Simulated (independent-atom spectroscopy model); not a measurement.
## Data sheet for Dy from an independent-atom model

Density 8.561 g/cm³ (from a cell in the Crystallography Open Database); formula mass 163 g/mol; mass fractions Dy 100.0 %.

**Photoelectron survey.** Simulated survey. Each area is atoms × Dirac-Hartree-Slater cross section × dipole angular factor (unpolarised light) × TPP-2M mean free path, with flat transmission and tabulated elemental binding energies, so there are no chemical shifts. The TPP-2M gap parameter is set to 0, which shortens the paths if the solid is an insulator. Listed are full shells bound by more than 14 eV, with kinetic energy above 150 eV and area above 1 % of the strongest (a doublet is listed only if both partners pass the cuts on binding and kinetic energy, and then whole if its stronger partner passes 1 %); Auger lines and the 2s levels of N, O and F are left out, and shallow levels are bands in real solids.

Conditions: photon energy 1486.7 eV, 54.7° between source and analyser.

```tsv
binding energy (eV)	assignment	relative intensity
26.3	Dy 5p	6.1
49.9	Dy 5s	2.1
153.6	Dy 4d	78.5
293.2	Dy 4p3/2	26.3
333.5	Dy 4p1/2	11.7
414.2	Dy 4s	9.4
1292.0	Dy 3d5/2	100.0
1333.0	Dy 3d3/2	62.5
```

**Photon attenuation.** Calculated by the mixture rule from the Elam, Ravel and Sieber tables (narrow beam).

| hν (keV) | μ/ρ (cm²/g) | half-value layer (mm) | photo (%) | coherent (%) | incoherent (%) |
| --- | --- | --- | --- | --- | --- |
| 3.79 | 793.0 | 0.00102 | 99.1 | 0.9 | 0.0 |
| 5.37 | 333.2 | 0.00243 | 98.1 | 1.9 | 0.0 |
| 30 | 16.26 | 0.0498 | 93.2 | 6.2 | 0.6 |
| 40 | 7.581 | 0.107 | 90.0 | 8.7 | 1.3 |
| 59.54 | 12.84 | 0.0630 | 96.4 | 2.8 | 0.8 |
| 80 | 6.014 | 0.135 | 94.6 | 3.7 | 1.8 |
| 88 | 4.694 | 0.172 | 93.8 | 4.0 | 2.2 |
| 122.1 | 2.002 | 0.404 | 89.6 | 5.3 | 5.1 |
| 150 | 1.189 | 0.681 | 85.5 | 6.2 | 8.3 |
| 661.7 | 0.08751 | 9.25 | 24.1 | 5.1 | 70.8 |
